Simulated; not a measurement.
Input:

Input:
```yaml
crystal:
  lattice:
    - [4.3178921764, 0.0, 0.0]
    - [-2.1589460882, 3.7394043156, 0.0]
    - [0.0, 0.0, 6.8585473488]
  atoms:
    - { symbol: Bi, position: [0.0, 0.0, 0.006442808] }
    - { symbol: Te, position: [0.3333333333, 0.6666666667, 0.2583747782] }
    - { symbol: Br, position: [0.6666666667, 0.3333333333, 0.7351824139] }
kpoints:
  mp_grid: { grid: [8, 8, 4] }
hamiltonian:
  xc: r2scan
  pseudopotentials: { kind: paw }
scf:
  occupations: { method: gaussian, width: 0.01 }
relax:
  f_tol: 0.01
  max_steps: 60
  cell: { stress_tol: 0.004 }
output: { eigenvalues: true }
```

Output (shortened):

```
Pseudopotential: Bi, paw, valence charge 15
Pseudopotential: Te, paw, valence charge 16
Pseudopotential: Br, paw, valence charge 7
Functional definition: r2SCAN
Crystal: 3 atoms, lattice volume = 110.740 Å³
Basis set: ecut = 500 eV, 2815 PW (Γ), exchange–correlation on 128×128×216 points (64 copies of the dense FFT grid, shifted against one another)
Bands: 23, of which v1, the nominal top of the filled ones, is band 19 counted from 1 (18 counted from 0)
Symmetry: 6 space group operations
Space group: P3m1 (ITA 156), of the structure as read, at distance tolerance 4.8e-5 Å
k-points: 35 of 256 (time reversal used)
SCF iter   1: F=—  HF=-22200.416481 eV  |F-HF|=—  |Δ(HF+E_count)|=         —  Δρ=3.72e-3  dr2=3.61e-2  dr2_τ=6.14e-3  ethr=1.77e-3  ⟨swp⟩=8.1  Hψ=4555  notcnv=0
preconditioner: auto → Resta (q_TF=auto, 2.283 Å⁻¹)
SCF iter   2: F=—  HF=-22200.420070 eV  |F-HF|=—  |Δ(HF+E_count)|=   3.59e-3  Δρ=1.79e-3  dr2=5.85e-3  dr2_τ=1.83e-4  ethr=9.50e-5  ⟨swp⟩=3.2  Hψ=1433  notcnv=0
SCF iter   3: F=—  HF=-22200.420175 eV  |F-HF|=—  |Δ(HF+E_count)|=   1.05e-4  Δρ=5.07e-4  dr2=2.57e-4  dr2_τ=9.77e-6  ethr=1.54e-5  ⟨swp⟩=3.3  Hψ=1435  notcnv=0
SCF iter   4: F=—  HF=-22200.420276 eV  |F-HF|=—  |Δ(HF+E_count)|=   1.01e-4  Δρ=1.31e-4  dr2=3.55e-5  dr2_τ=5.54e-7  ethr=6.76e-7  ⟨swp⟩=3.0  Hψ=1683  notcnv=0
SCF iter   5: F=—  HF=-22200.420276 eV  |F-HF|=—  |Δ(HF+E_count)|=   4.25e-7  Δρ=4.95e-5  dr2=4.78e-6  dr2_τ=1.26e-7  ethr=9.35e-8  ⟨swp⟩=2.0  Hψ=1470  notcnv=0
SCF iter   6: F=—  HF=-22200.420277 eV  |F-HF|=—  |Δ(HF+E_count)|=   1.67e-6  Δρ=1.63e-5  dr2=3.68e-7  dr2_τ=1.08e-8  ethr=1.26e-8  ⟨swp⟩=2.0  Hψ=1085  notcnv=0
SCF iter   7: F=-22200.420278 eV  HF=-22200.420278 eV  |F-HF|=1.26e-8  |Δ(HF+E_count)|=   3.10e-7  Δρ=3.85e-6  dr2=3.02e-8  dr2_τ=5.32e-10  ethr=2.63e-10  ⟨swp⟩=7.1  Hψ=4145  notcnv=0
SCF 1 converged in 7 iterations: F = -22200.420278 eV  dr2 = 3.02e-8
relax step   1: F+E_penalty+E_count = -22200.42027768 eV  Δ(F+E_penalty+E_count) = +0.000e0 eV  max|allowed force component| = 2.435e-3 eV/Å  Δτ_max = 0.0000 Å  P = -0.008 GPa  Ω = 110.740 Å³  (7 SCF iters, dr2 threshold 1.00e-7 eV, accepted)
Crystal: 3 atoms, lattice volume = 110.760 Å³
iter 1 solved again at ethr=2.55e-9 eV; its pass at ethr=3.10e-3 eV (dr2=9.70e-7 eV) is discarded
SCF iter   1: F=—  HF=-22200.420265 eV  |F-HF|=—  |Δ(HF+E_count)|=         —  Δρ=3.00e-5  dr2=8.27e-7  dr2_τ=2.04e-5  ethr=2.55e-9  ⟨swp⟩=3.0  Hψ=5244  notcnv=0
preconditioner: auto → Resta (q_TF=auto, 2.283 Å⁻¹)
SCF iter   2: F=—  HF=-22200.420278 eV  |F-HF|=—  |Δ(HF+E_count)|=   1.27e-5  Δρ=1.67e-5  dr2=2.79e-7  dr2_τ=6.14e-9  ethr=2.18e-9  ⟨swp⟩=2.2  Hψ=1412  notcnv=0
SCF iter   3: F=—  HF=-22200.420278 eV  |F-HF|=—  |Δ(HF+E_count)|=   7.45e-8  Δρ=8.42e-6  dr2=4.73e-8  dr2_τ=2.11e-9  ethr=7.33e-10  ⟨swp⟩=2.0  Hψ=893  notcnv=0
SCF iter   4: F=—  HF=-22200.420278 eV  |F-HF|=—  |Δ(HF+E_count)|=   3.40e-8  Δρ=1.53e-6  dr2=5.34e-9  dr2_τ=1.37e-10  ethr=1.25e-10  ⟨swp⟩=2.0  Hψ=1085  notcnv=0
SCF iter   5: F=—  HF=-22200.420278 eV  |F-HF|=—  |Δ(HF+E_count)|=   2.36e-9  Δρ=5.77e-7  dr2=8.45e-10  dr2_τ=7.36e-12  ethr=1.41e-11  ⟨swp⟩=2.0  Hψ=1058  notcnv=0
SCF iter   6: F=-22200.420278 eV  HF=-22200.420278 eV  |F-HF|=3.64e-12  |Δ(HF+E_count)|=  1.82e-10  Δρ=1.81e-7  dr2=5.26e-11  dr2_τ=1.37e-12  ethr=1.00e-12  ⟨swp⟩=5.1  Hψ=3063  notcnv=0
SCF 2 converged in 6 iterations: F = -22200.420278 eV  dr2 = 5.26e-11
relax step   2: F+E_penalty+E_count = -22200.42027812 eV  Δ(F+E_penalty+E_count) = -4.442e-7 eV  max|allowed force component| = 3.618e-3 eV/Å  Δτ_max = 0.0011 Å  P = +0.007 GPa  Ω = 110.760 Å³  energy of the carried Pulay correction = -2.211e-6 eV  (6 SCF …
Crystal: 3 atoms, lattice volume = 110.765 Å³
iter 1 solved again at ethr=9.75e-10 eV; its pass at ethr=3.10e-3 eV (dr2=3.71e-7 eV) is discarded
SCF iter   1: F=—  HF=-22200.420277 eV  |F-HF|=—  |Δ(HF+E_count)|=         —  Δρ=1.19e-5  dr2=3.46e-7  dr2_τ=1.50e-6  ethr=9.75e-10  ⟨swp⟩=3.0  Hψ=5189  notcnv=0
preconditioner: auto → Resta (q_TF=auto, 2.283 Å⁻¹)
SCF iter   2: F=—  HF=-22200.420279 eV  |F-HF|=—  |Δ(HF+E_count)|=   2.16e-6  Δρ=6.78e-6  dr2=1.10e-7  dr2_τ=1.78e-9  ethr=9.10e-10  ⟨swp⟩=2.0  Hψ=1231  notcnv=0
SCF iter   3: F=—  HF=-22200.420279 eV  |F-HF|=—  |Δ(HF+E_count)|=  1.38e-10  Δρ=2.95e-6  dr2=1.39e-8  dr2_τ=4.95e-10  ethr=2.89e-10  ⟨swp⟩=2.0  Hψ=1050  notcnv=0
SCF iter   4: F=—  HF=-22200.420279 eV  |F-HF|=—  |Δ(HF+E_count)|=   4.77e-9  Δρ=8.83e-7  dr2=1.43e-9  dr2_τ=6.83e-11  ethr=3.65e-11  ⟨swp⟩=2.0  Hψ=1150  notcnv=0
SCF iter   5: F=-22200.420279 eV  HF=-22200.420279 eV  |F-HF|=3.27e-11  |Δ(HF+E_count)|=  5.97e-10  Δρ=2.99e-7  dr2=1.32e-10  dr2_τ=3.03e-12  ethr=1.76e-12  ⟨swp⟩=6.1  Hψ=3521  notcnv=0
SCF 3 converged in 5 iterations: F = -22200.420279 eV  dr2 = 1.32e-10
relax step   3: F+E_penalty+E_count = -22200.42027946 eV  Δ(F+E_penalty+E_count) = -1.338e-6 eV  max|allowed force component| = 1.039e-3 eV/Å  Δτ_max = 0.0002 Å  P = +0.005 GPa  Ω = 110.765 Å³  energy of the carried Pulay correction = -2.812e-6 eV  (5 SCF …
Crystal: 3 atoms, lattice volume = 110.797 Å³
iter 1 solved again at ethr=1.02e-9 eV; its pass at ethr=3.10e-3 eV (dr2=3.88e-7 eV) is discarded
SCF iter   1: F=—  HF=-22200.420272 eV  |F-HF|=—  |Δ(HF+E_count)|=         —  Δρ=1.29e-5  dr2=2.48e-7  dr2_τ=3.84e-6  ethr=1.02e-9  ⟨swp⟩=3.0  Hψ=5177  notcnv=0
preconditioner: auto → Resta (q_TF=auto, 2.283 Å⁻¹)
SCF iter   2: F=—  HF=-22200.420276 eV  |F-HF|=—  |Δ(HF+E_count)|=   4.86e-6  Δρ=8.75e-6  dr2=1.42e-7  dr2_τ=2.61e-9  ethr=6.54e-10  ⟨swp⟩=2.6  Hψ=1656  notcnv=0
SCF iter   3: F=—  HF=-22200.420276 eV  |F-HF|=—  |Δ(HF+E_count)|=   8.11e-9  Δρ=5.48e-6  dr2=3.62e-8  dr2_τ=8.45e-10  ethr=3.75e-10  ⟨swp⟩=1.3  Hψ=819  notcnv=0
SCF iter   4: F=—  HF=-22200.420276 eV  |F-HF|=—  |Δ(HF+E_count)|=   1.15e-8  Δρ=9.82e-7  dr2=1.68e-9  dr2_τ=1.05e-10  ethr=9.52e-11  ⟨swp⟩=2.0  Hψ=1119  notcnv=0
SCF iter   5: F=—  HF=-22200.420276 eV  |F-HF|=—  |Δ(HF+E_count)|=  9.24e-10  Δρ=5.30e-7  dr2=8.16e-10  dr2_τ=6.12e-12  ethr=4.42e-12  ⟨swp⟩=3.0  Hψ=1549  notcnv=0
SCF iter   6: F=-22200.420276 eV  HF=-22200.420276 eV  |F-HF|=7.28e-12  |Δ(HF+E_count)|=  8.73e-11  Δρ=1.44e-7  dr2=3.82e-11  dr2_τ=8.00e-13  ethr=1.00e-12  ⟨swp⟩=4.1  Hψ=3227  notcnv=0
SCF 4 converged in 6 iterations: F = -22200.420276 eV  dr2 = 3.82e-11
relax step   4: F+E_penalty+E_count = -22200.42027649 eV  Δ(F+E_penalty+E_count) = +2.975e-6 eV  max|allowed force component| = 2.454e-4 eV/Å  Δτ_max = 0.0004 Å  P = +0.001 GPa  Ω = 110.797 Å³  energy of the carried Pulay correction = -6.550e-6 eV  (6 SCF …
Crystal: 3 atoms, lattice volume = 110.797 Å³
iter 1 solved again at ethr=3.09e-7 eV; its pass at ethr=3.10e-3 eV (dr2=1.17e-4 eV) is discarded
SCF iter   1: F=—  HF=-22200.420283 eV  |F-HF|=—  |Δ(HF+E_count)|=         —  Δρ=1.28e-6  dr2=5.71e-10  dr2_τ=7.09e-10  ethr=3.09e-7  ⟨swp⟩=4.0  Hψ=7130  notcnv=0
preconditioner: auto → Resta (q_TF=auto, 2.283 Å⁻¹)
SCF iter   2: F=—  HF=-22200.420282 eV  |F-HF|=—  |Δ(HF+E_count)|=   1.23e-6  Δρ=7.26e-7  dr2=1.90e-10  dr2_τ=1.13e-10  ethr=1.50e-12  ⟨swp⟩=4.6  Hψ=2713  notcnv=0
SCF iter   3: F=—  HF=-22200.420282 eV  |F-HF|=—  |Δ(HF+E_count)|=  1.46e-11  Δρ=5.02e-7  dr2=7.65e-11  dr2_τ=2.66e-11  ethr=4.99e-13 (applied; sched 1.00e-12)  ⟨swp⟩=2.2  Hψ=1476  notcnv=0
SCF iter   4: F=—  HF=-22200.420282 eV  |F-HF|=—  |Δ(HF+E_count)|=  8.73e-11  Δρ=6.03e-8  dr2=2.46e-12  dr2_τ=5.18e-13  ethr=2.01e-13 (applied; sched 1.00e-12)  ⟨swp⟩=2.0  Hψ=1470  notcnv=0
SCF iter   5: F=—  HF=-22200.420282 eV  |F-HF|=—  |Δ(HF+E_count)|=    0.00e0  Δρ=4.69e-8  dr2=1.21e-12  dr2_τ=1.70e-13  ethr=6.46e-15 (applied; sched 1.00e-12)  ⟨swp⟩=2.5  Hψ=1370  notcnv=0
SCF iter   6: F=—  HF=-22200.420282 eV  |F-HF|=—  |Δ(HF+E_count)|=  7.28e-12  Δρ=1.98e-8  dr2=2.33e-13  dr2_τ=2.37e-14  ethr=3.19e-15 (applied; sched 1.00e-12)  ⟨swp⟩=2.0  Hψ=1362  notcnv=0
SCF iter   7: F=-22200.420282 eV  HF=-22200.420282 eV  |F-HF|=3.64e-12  |Δ(HF+E_count)|=  3.64e-12  Δρ=5.96e-9  dr2=1.66e-14  dr2_τ=2.77e-15  ethr=1.00e-12  ⟨swp⟩=5.1  Hψ=2985  notcnv=0
SCF 5 converged in 7 iterations: F = -22200.420282 eV  dr2 = 1.66e-14
relax step   5: F+E_penalty+E_count = -22200.42028199 eV  Δ(F+E_penalty+E_count) = -5.502e-6 eV  max|allowed force component| = 2.450e-4 eV/Å  Δτ_max = 0.0000 Å  P = +0.001 GPa  Ω = 110.797 Å³  stress off target by 9.11e-4 GPa  SCF on the basis re-selected at …
basis re-selected at this cell: Δ(F+E_penalty+E_count) = -5.502e-6 eV, ΔP = +0.000 GPa vs the last step
the relaxation is at rest under the 6 symmetry operations that the run kept from its start: a minimum is not shown …
SCF converged after 7 iterations
Stability not checked: this state was not tested for a lower state beside it, because too few of the mixer's solves of this state at the end of the SCF gave a …
Free energy (F): -22200.420282 eV
Harris-Foulkes:  -22200.420282 eV  (|F-HF|=3.64e-12)
Internal energy: -22200.420282 eV  (E = F + TS)
E sigma→0 (E₀):  -22200.420282 eV
Fermi energy:    6.007335 eV
--- Per-component energies (eV) ---
  E_band       = -496.334722
  E_kinetic    = 612.821461
  E_local      = -3847.316397  (includes V_loc(G=0)·N_el)
  E_nonlocal   = 322.536296
  E_hartree    = 1735.830173
  E_xc         = -506.521835
  E_vxc        = -382.110859  (∫ρ·V_xc dr)
  E_paw        = -17644.731081  (= ΣΔE_a)
  E_vpaw       = -697.308296  (= ΣTr[D̂ρ^β])
  E_aug_tail   = -0.000330  (compensation charges beyond the density's cutoff)
  E_vtau       = 23.383057  (kinetic-family band-sum trace: ∫τ·v_τ [+ j·A + Jᵃ·Aᵃ] dr)
  E_ewald      = -2874.040777
  E_core_change = 1.002209  (= ΣΔE_core)
  E_smearing   =  0.000000  (= −TS)
  E_closure    = 0.000000  (closes the sum)
  Σ components = -22200.420282   (vs F -22200.420282, Δ=0.00e0)
  [band-id]    e_kinetic+e_local+e_nonlocal+2·e_hartree+e_vxc+e_vpaw+e_augmentation_tail+e_vtau = -496.334722   (vs E_band -496.334722, Δ=-6.89e-7)
--- Forces (eV/Å), atoms counted from 1 ---
  atom   1  Bi     0.00000000     0.00000000     0.00024500
  atom   2  Te     0.00000000     0.00000000    -0.00018472
  atom   3  Br     0.00000000     0.00000000    -0.00006027
  max |Σ_I F_I| component: 6.29e-9 eV/Å
--- Stress (GPa, compression-positive) ---
        0.000560       0.000000       0.000000
        0.000000       0.000560       0.000000
        0.000000       0.000000       0.000911
  P = ⅓ Tr σ = 0.0007 GPa (0.007 kbar)
--- Band table (eV; the first three rows and the last of 35) ---
  k-point 0: bands = ["-31.4591", "-31.4591", "-31.4392", "-31.4392", "-31.4293", "-18.1299", "-18.1299", "-18.1199", "-18.1148", "-18.1148", "-9.6166", "-7.0144", "-3.1755", "3.3248", "3.3796", "3.3796", "4.5551", "4.6219", "4.6219", "7.1154", "7.8643", "7.8643", "12.1767"]
  k-point 1: bands = ["-31.4591", "-31.4591", "-31.4392", "-31.4392", "-31.4293", "-18.1299", "-18.1299", "-18.1199", "-18.1148", "-18.1148", "-9.6045", "-7.0627", "-3.0807", "2.9965", "3.3698", "3.3698", "4.6594", "4.6594", "4.9091", "6.9717", "7.7848", "7.7848", "12.2325"]
  k-point 2: bands = ["-31.4591", "-31.4591", "-31.4392", "-31.4392", "-31.4293", "-18.1299", "-18.1299", "-18.1199", "-18.1148", "-18.1148", "-9.5923", "-7.1101", "-2.9846", "2.7448", "3.3604", "3.3604", "4.6975", "4.6975", "5.2103", "6.8044", "7.7061", "7.7061", "12.0773"]
  k-point 34: bands = ["-31.4585", "-31.4579", "-31.4396", "-31.4394", "-31.4284", "-18.1365", "-18.1271", "-18.1181", "-18.1135", "-18.1096", "-9.1996", "-5.4729", "-4.8227", "1.2622", "1.6141", "1.9935", "3.9030", "4.2935", "4.6844", "7.9490", "8.7628", "9.0284", "12.3127"]
--- Relaxed structure (4 steps of the walk, 4 accepted, 1 SCFs on fresh bases) ---
  F+E_penalty+E_count = -22200.42028199 eV   max|allowed force component| = 2.450e-4 eV/Å   (the final SCF, on the basis selected at the relaxed cell)
  cell:  # Å, volume = 110.7975 Å³
    - [4.317062686173492, 0.0, 4.531803634637834e-19]
    - [-2.158531343086746, 3.7386859559561323, -2.2659018173187293e-19]
    - [7.198324676415026e-19, 0.0, 6.864715843780036]
  atoms:
    - { symbol: Bi, position: [0.0, 0.0, 0.006420087871324013] }
    - { symbol: Te, position: [0.3333333333333333, 0.6666666666666666, 0.2581621977949697] }
    - { symbol: Br, position: [0.6666666666666666, 0.3333333333333333, 0.7354177144337064] }
```

Cost: very roughly 100 core-seconds on shared cores.

The workflow started from a Materials Project entry (that database holds measured and hypothetical structures alike); the Crystallography Open Database copy checked does not list it. With Te and Br taken as one species the cell has the higher symmetry P-3m1, so it may be an ordered model of a mixed-site phase. Whether it is the stable phase at ambient conditions was not checked. The r²SCAN relaxation kept the symmetry of its start; its stability against distortions is not shown here. A crystal of weakly bound layers computed without a dispersion correction: the cell and the soft elastic constants depend strongly on that. Spin–orbit coupling is left out wherever it is not named.

Potentials: the later of the program's two PAW sets.

The program is a plane-wave DFT code.
